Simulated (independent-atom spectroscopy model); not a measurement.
**MgBi₂O₅: X-ray fluorescence**

Material: MgBi₂O₅, density 6.7 g/cm³ (from a DFT-relaxed cell). Calculated with the Sherman equation for a thick sample under monochromatic light: primary fluorescence only, ideal detector. Only a fixed set of main lines is modelled (Kα, Kβ; from Sc Lℓ, Lη, Lα, Lβ1-4,6,15, Lγ1-3; from Gd Mα and Mβ, which are rough), and Siegbahn partners within 80 eV are merged at their weighted mean. Lines under 1 keV or 0.3 % are left out.

Conditions: 59.54 keV photons, incidence 60°, take-off 40° from the surface.

```
energy (keV)  assignment  relative intensity  depth (μm)
       2.422    Bi Mα1,2                 2.0         1.2
       2.525       Bi Mβ                 1.2         1.3
       9.419       Bi Lℓ                 4.2         7.3
      10.731      Bi Lα2                11.1          10
      10.839      Bi Lα1               100.0          10
      11.712       Bi Lη                 2.0          12
      12.480      Bi Lβ6                 2.1          14
      12.691      Bi Lβ4                17.3          15
      12.976   Bi Lβ2,15                33.3          16
      13.024      Bi Lβ1                95.9          16
      13.211      Bi Lβ3                20.4          17
      15.248      Bi Lγ1                12.8          10
      15.582      Bi Lγ2                 3.3          11
      15.709      Bi Lγ3                 3.9          11
```

The depth is the 1/e sampling depth of each line in this geometry.

No peak is listed for Mg, O: its lines are not excited, lie outside the range or fall under the cut.
